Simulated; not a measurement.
Unnamed-code input:

Unnamed-code input:
```yaml
crystal:
  lattice:
    - [3.9972947549, 2.3078392028, 2.6207455895]
    - [-3.9972947549, 2.3078392028, 2.6207455895]
    - [0.0, -4.6156784056, 2.6207455895]
  atoms:
    - { symbol: Si, position: [0.7148228743, 0.2851771257, 0.5] }
    - { symbol: Si, position: [0.5, 0.7148228743, 0.2851771257] }
    - { symbol: Si, position: [0.2851771257, 0.5, 0.7148228743] }
    - { symbol: O, position: [0.3089736516, 0.6910263484, 0.5] }
    - { symbol: O, position: [0.5, 0.3089736516, 0.6910263484] }
    - { symbol: O, position: [0.6910263484, 0.5, 0.3089736516] }
    - { symbol: O, position: [0.0, 0.3336120041, 0.6663879959] }
    - { symbol: O, position: [0.6663879959, 0.0, 0.3336120041] }
    - { symbol: O, position: [0.3336120041, 0.6663879959, 0.0] }
kpoints:
  mp_grid: { grid: [6, 6, 6] }
basis: { xc_grid: 2 }
hamiltonian:
  xc: pbesol
  pseudopotentials: { kind: paw }
scf:
  occupations: { method: gaussian, width: 0.01 }
relax:
  f_tol: 0.002
  max_steps: 60
  cell: { stress_tol: 0.015 }
output: { eigenvalues: true }
```

Output (shortened):

```
Relaxation: its limit of steps is 60 (relax.max_steps)
Pseudopotentials: kind: paw
Pseudopotential: Si, paw, valence charge 4
Pseudopotential: O, paw, valence charge 6
Functional definition: PBEsol
Crystal: 9 atoms, lattice volume = 145.060 Å³
Basis set: ecut = 420 eV, 2829 PW (Γ), exchange–correlation on 72×72×72 points (8 copies of the dense FFT grid, shifted against one another)
Bands: 33, of which v1, the nominal top of the filled ones, is band 24 counted from 1 (23 counted from 0)
Symmetry: 6 space group operations
Space group: R32 (ITA 155), of the structure as read, at distance tolerance 5.3e-5 Å
k-points: 32 of 216 (time reversal used)
PAW frozen core: Si, regenerated for the run's functional, and the local potential with it
PAW frozen core: O, regenerated for the run's functional, and the local potential with it
Initial wavefunctions: pseudopotential atomic-orbital guess
Eigensolver: davidson
Functional: x = pbesol(κ = 0.804, μ = 0.12345679012345678), c = pbesol(β = 0.046)
SCF iter   1: F=—  HF=-5239.678650 eV  |F-HF|=—  |Δ(HF+E_count)|=         —  Δρ=1.11e-2  dr2=1.35e-1  ethr=1.77e-3  ⟨swp⟩=8.2  Hψ=5861  notcnv=0
all-band conjugate gradients solve this SCF's bands
preconditioner: auto → Resta (q_TF=auto, 2.269 Å⁻¹)
SCF iter   2: F=—  HF=-5239.640368 eV  |F-HF|=—  |Δ(HF+E_count)|=   3.83e-2  Δρ=1.82e-3  dr2=2.05e-3  ethr=2.82e-4  ⟨swp⟩=2.8  Hψ=2086  notcnv=0  defer=93
SCF iter   3: F=—  HF=-5239.640607 eV  |F-HF|=—  |Δ(HF+E_count)|=   2.39e-4  Δρ=6.95e-4  dr2=5.11e-4  ethr=4.26e-6  ⟨swp⟩=2.0  Hψ=1733  notcnv=0  defer=93
SCF iter   4: F=—  HF=-5239.640967 eV  |F-HF|=—  |Δ(HF+E_count)|=   3.60e-4  Δρ=1.36e-4  dr2=2.90e-5  ethr=1.06e-6  ⟨swp⟩=2.1  Hψ=1544  notcnv=0  defer=93
SCF iter   5: F=—  HF=-5239.640632 eV  |F-HF|=—  |Δ(HF+E_count)|=   3.35e-4  Δρ=7.92e-5  dr2=7.62e-6  ethr=6.05e-8  ⟨swp⟩=2.0  Hψ=1600  notcnv=0  defer=93
SCF iter   6: F=—  HF=-5239.640633 eV  |F-HF|=—  |Δ(HF+E_count)|=   1.10e-7  Δρ=1.80e-5  dr2=5.59e-7  ethr=1.59e-8  ⟨swp⟩=2.0  Hψ=1517  notcnv=0  defer=93
SCF iter   7: F=-5239.640633 eV  HF=-5239.640633 eV  |F-HF|=3.20e-8  |Δ(HF+E_count)|=   3.25e-7  Δρ=3.08e-6  dr2=2.20e-8  ethr=2.08e-10  ⟨swp⟩=11.9  Hψ=5251  notcnv=0
SCF 1 converged in 7 iterations: F = -5239.640633 eV  dr2 = 2.20e-8
relax step   1: F+E_penalty+E_count = -5239.64063291 eV  Δ(F+E_penalty+E_count) = +0.000e0 eV  max|allowed force component| = 3.277e-4 eV/Å  Δτ_max = 0.0000 Å  P = +0.006 GPa  Ω = 145.060 Å³  (7 SCF iters, dr2 threshold 1.00e-7 eV, accepted)
Crystal: 9 atoms, lattice volume = 145.060 Å³
Initial density: handed on by an earlier stage of this run
Initial wavefunctions: pseudopotential atomic-orbital guess (no wavefunctions were taken with the density)
iter 1 solved again at ethr=4.94e-7 eV; its pass at ethr=3.10e-3 eV (dr2=2.37e-4 eV) is discarded
SCF iter   1: F=—  HF=-5239.640986 eV  |F-HF|=—  |Δ(HF+E_count)|=         —  Δρ=4.71e-6  dr2=3.13e-8  ethr=4.94e-7  ⟨swp⟩=4.3  Hψ=8776  notcnv=0
preconditioner: auto → Resta (q_TF=auto, 2.269 Å⁻¹)
SCF iter   2: F=—  HF=-5239.640633 eV  |F-HF|=—  |Δ(HF+E_count)|=   3.53e-4  Δρ=3.36e-6  dr2=1.58e-8  ethr=6.52e-11  ⟨swp⟩=3.4  Hψ=2676  notcnv=0
SCF iter   3: F=—  HF=-5239.640633 eV  |F-HF|=—  |Δ(HF+E_count)|=   7.91e-9  Δρ=1.42e-6  dr2=4.62e-9  ethr=3.29e-11  ⟨swp⟩=2.0  Hψ=1610  notcnv=0
SCF iter   4: F=—  HF=-5239.640633 eV  |F-HF|=—  |Δ(HF+E_count)|=   7.99e-9  Δρ=7.84e-7  dr2=6.28e-10  ethr=9.63e-12  ⟨swp⟩=2.2  Hψ=1578  notcnv=0
SCF iter   5: F=—  HF=-5239.640633 eV  |F-HF|=—  |Δ(HF+E_count)|=  3.82e-10  Δρ=5.33e-7  dr2=1.86e-10  ethr=1.31e-12  ⟨swp⟩=2.1  Hψ=1330  notcnv=0
SCF iter   6: F=—  HF=-5239.640633 eV  |F-HF|=—  |Δ(HF+E_count)|=  2.82e-11  Δρ=2.20e-7  dr2=3.46e-11  ethr=1.00e-12  ⟨swp⟩=1.0  Hψ=1056  notcnv=0
SCF iter   7: F=-5239.640633 eV  HF=-5239.640633 eV  |F-HF|=1.82e-12  |Δ(HF+E_count)|=    0.00e0  Δρ=3.19e-8  dr2=5.90e-13  ethr=1.00e-12  ⟨swp⟩=5.0  Hψ=5008  notcnv=0
SCF 2 converged in 7 iterations: F = -5239.640633 eV  dr2 = 5.90e-13
relax step   2: F+E_penalty+E_count = -5239.64063291 eV  Δ(F+E_penalty+E_count) = -4.448e-9 eV  max|allowed force component| = 3.433e-4 eV/Å  Δτ_max = 0.0000 Å  P = +0.006 GPa  Ω = 145.060 Å³  stress off target by 9.16e-3 GPa  SCF on the basis re-selected at this cell (its energy is not comparable with the rows above)  (7 SCF iters)
basis re-selected at this cell: Δ(F+E_penalty+E_count) = -4.448e-9 eV, ΔP =  0.000 GPa vs the last step
the relaxation is at rest under the 6 symmetry operations that the run kept from its start: a minimum is not shown …
SCF converged after 7 iterations
Free energy (F): -5239.640633 eV
Harris-Foulkes:  -5239.640633 eV  (|F-HF|=1.82e-12)
Internal energy: -5239.640633 eV  (E = F + TS)
E sigma→0 (E₀):  -5239.640633 eV
Fermi energy:    3.005952 eV
--- Per-component energies (eV) ---
  E_band       = -314.263764
  E_kinetic    = 1201.922727
  E_local      = -3843.405389  (includes V_loc(G=0)·N_el)
  E_nonlocal   = 362.857284
  E_hartree    = 1449.592772
  E_xc         = -604.465529
  E_vxc        = -705.681444  (∫ρ·V_xc dr)
  E_paw        = -2417.332013  (= ΣΔE_a)
  E_vpaw       = -229.157929  (= ΣTr[D̂ρ^β])
  E_aug_tail   = 0.015434  (compensation charges beyond the density's cutoff)
  E_ewald      = -1389.132328
  E_core_change = 0.306409  (= ΣΔE_core)
  E_smearing   =  0.000000  (= −TS)
  E_closure    =  0.000000  (closes the sum)
  Σ components = -5239.640633   (vs F -5239.640633, Δ=0.00e0)
  [band-id]    e_kinetic+e_local+e_nonlocal+2·e_hartree+e_vxc+e_vpaw+e_augmentation_tail = -314.263774   (vs E_band -314.263764, Δ=-9.63e-6)
--- Forces (eV/Å), atoms counted from 1 ---
  atom   1  Si    -0.00020217     0.00000000     0.00000000
  atom   2  Si     0.00010108    -0.00017508     0.00000000
  atom   3  Si     0.00010108     0.00017508     0.00000000
  atom   4  O      0.00034325     0.00000000     0.00000000
  atom   5  O     -0.00017163     0.00029726     0.00000000
  atom   6  O     -0.00017163    -0.00029726     0.00000000
  atom   7  O     -0.00001565     0.00002710     0.00000000
  atom   8  O     -0.00001565    -0.00002710     0.00000000
  atom   9  O      0.00003130     0.00000000     0.00000000
  max |Σ_I F_I| component: 1.21e-16 eV/Å
--- Stress (GPa, compression-positive) ---
        0.009163       0.000000       0.000000
        0.000000       0.009163       0.000000
        0.000000       0.000000       0.000233
  P = ⅓ Tr σ = 0.0062 GPa (0.062 kbar)
  The stress holds the Pulay correction. Without it, at fixed plane waves, as pw.x and ABINIT print it: P = -0.5051 GPa
  The stress includes an estimate of the error left by incomplete SCF convergence (largest component 0.0000 GPa).
--- Band table (eV; the first three rows and the last of 32) ---
  k-point 0: bands = ["-19.0480", "-17.4780", "-17.4780", "-17.0587", "-16.9154", "-16.9154", "-8.0655", "-8.0655", "-5.4203", "-4.7196", "-4.7196", "-4.3535", "-3.5603", "-2.3853", "-2.3853", "-1.6009", "-1.5476", "-1.5476", "-1.4751", "-0.6873", "-0.6873", "-0.1872", "-0.1872", "0.1794", "5.8325", "9.3297", "9.4390", "9.4390", "9.4512", "10.2693", "10.2693", "11.1060", "11.1960"]
  k-point 1: bands = ["-19.0009", "-17.7104", "-17.3260", "-17.0430", "-16.9443", "-16.8827", "-8.3445", "-7.6472", "-5.4155", "-4.8147", "-4.6757", "-4.3932", "-3.5461", "-2.4294", "-2.3112", "-1.7553", "-1.5555", "-1.5371", "-1.4215", "-0.7272", "-0.6710", "-0.3794", "-0.0535", "0.1134", "6.0927", "9.1218", "9.2966", "9.5631", "9.6845", "10.2438", "10.4937", "11.0108", "11.1905"]
  k-point 2: bands = ["-18.8841", "-17.9622", "-17.2590", "-16.9997", "-16.9589", "-16.8702", "-8.4957", "-7.1617", "-5.4397", "-4.9472", "-4.6611", "-4.4822", "-3.5213", "-2.4708", "-2.2180", "-2.0106", "-1.5113", "-1.4841", "-1.4084", "-0.7846", "-0.7034", "-0.5739", "-0.0708", "0.1007", "6.7569", "8.6295", "9.0102", "9.6694", "10.0744", "10.4093", "10.9184", "11.1332", "11.3443"]
  k-point 31: bands = ["-18.1846", "-18.1019", "-18.1019", "-16.9691", "-16.8810", "-16.8810", "-7.2650", "-6.5017", "-6.5017", "-5.3066", "-4.6168", "-4.6168", "-3.5035", "-2.6528", "-2.1585", "-2.1585", "-1.8938", "-0.9563", "-0.9563", "-0.8321", "-0.8321", "-0.8058", "-0.6141", "-0.6141", "8.9709", "9.3061", "9.4827", "9.4827", "10.3055", "10.3055", "10.9565", "11.0078", "11.9881"]
  band table: 33 of 33 bands, residual norms ≤ 1.0e-3 eV
--- Relaxed structure (1 steps of the walk, 1 accepted, 1 SCFs on fresh bases) ---
  F+E_penalty+E_count = -5239.64063291 eV   max|allowed force component| = 3.433e-4 eV/Å   (the final SCF, on the basis selected at the relaxed cell)
to start a new deck from the relaxed geometry:
  cell:  # Å, volume = 145.0601 Å³
    - [3.997294754924427, 2.307839202785897, 2.6207455895]
    - [-3.997294754924427, 2.307839202785897, 2.6207455895]
    - [0.0, -4.615678405571794, 2.6207455895]
  atoms:
    - { symbol: Si, position: [0.7148228743, 0.2851771257, 0.5] }
    - { symbol: Si, position: [0.5000000000000001, 0.7148228743000001, 0.2851771257000001] }
    - { symbol: Si, position: [0.28517712570000003, 0.5000000000000001, 0.7148228743000002] }
    - { symbol: O, position: [0.3089736516, 0.6910263484, 0.5] }
    - { symbol: O, position: [0.5000000000000001, 0.3089736516000001, 0.6910263484000001] }
    - { symbol: O, position: [0.6910263484, 0.5, 0.3089736516] }
    - { symbol: O, position: [0.0, 0.3336120041, 0.6663879959000001] }
    - { symbol: O, position: [0.6663879959000001, 5.551115123125783e-17, 0.3336120041] }
    - { symbol: O, position: [0.3336120041000001, 0.6663879959000001, 0.0] }
```

Cost: very roughly 26 core-seconds on shared cores.

The workflow started from a Materials Project entry (that database holds measured and hypothetical structures alike); the Crystallography Open Database copy checked does not list it. It is not the phase usual at ambient conditions, which is α-quartz (space group No. 152 or 154, by handedness). The cell was relaxed with PBEsol under the symmetry of its start; whether a distortion lowers the energy is not shown.

Potentials: the later of the program's two PAW sets.

The unnamed code is a plane-wave DFT program.
